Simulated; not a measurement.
Property card for MgO

MgO:
Space group Pm-3n (No. 223); a = b = c = 5.522 Å, α = β = γ = 90.00°

```json
[
 {"atom": "Mg", "site": "6c", "symmetry": "-4m.2", "x": "0.0000", "y": "0.5000", "z": "0.2500"},
 {"atom": "O", "site": "6d", "symmetry": "-4m.2", "x": "0.0000", "y": "0.2500", "z": "0.5000"}
]
```

Space group Pm-3n (No. 223); conventional cell a = b = c = 5.5220 Å, α = β = γ = 90.00°.

Method: LDA in a plane-wave PAW code. Structure relaxed to zero pressure with the same functional. Other levels are named where they apply.

### Cell and energy

```yaml
volume_per_atom: 14.03 Å³
density: 2.38 g/cm³
Formation energy from the elements (no fitted shifts): -2676 meV/atom
```

### Electronic structure

```yaml
band_gap: 2.87 eV (smallest direct gap 2.87 eV)
valence_band_maximum: on the M–Γ line, 92 % of the way from M
conduction_band_minimum: at Γ
electron_effective_mass: 0.40 mₑ (isotropic)
Weight of the conduction-edge state by species (Voronoi cells): Mg 51 %, O 49 %
Weight of the valence-edge state by species (Voronoi cells): O 92 %, Mg 8 %
```

### Mechanics

```yaml
Bulk modulus (Birch–Murnaghan fit): 1050 kbar
Pressure derivative B′: 4.0
Elastic constants (relaxed ions, GPa): C11 = 200, C12 = 57.4, C44 = 20.0
mechanical_stability: stable (all eigenvalues of C positive)
hill_bulk_and_shear_moduli: 105 and 34.2 GPa
Young's modulus: 92.6 GPa
Poisson's ratio: 0.35
debye_temperature_from_the_elastic_constants: 526 K
```

### Dielectric response

```yaml
Electronic dielectric constant ε∞ (DFPT): 2.64
Static dielectric constant ε0 (ions relaxed, cell fixed): 4.58
Born charges (a third of the trace): Mg +1.68, O -1.68 e
```

### Phonons

```yaml
Highest zone-centre frequency (without LO–TO term): 705 cm⁻¹
zone_centre_stability: no imaginary mode at Γ
dynamical_stability_on_the_path: stable (no imaginary branch)
zero_point_energy: 75.7 meV/atom
Vibrational entropy at 300 K: 15.3 J/(K·mol of atoms)
```

The workflow started from a Materials Project entry (that database holds measured and hypothetical structures alike); the Crystallography Open Database copy checked does not list it. It is not the phase usual at ambient conditions (space group No. 225). Symmetry was held in the LDA relaxation. The references are the lowest solids computed at this level, not always the standard phases (solids in place of the gases).

Potentials: the later of the program's two PAW sets.
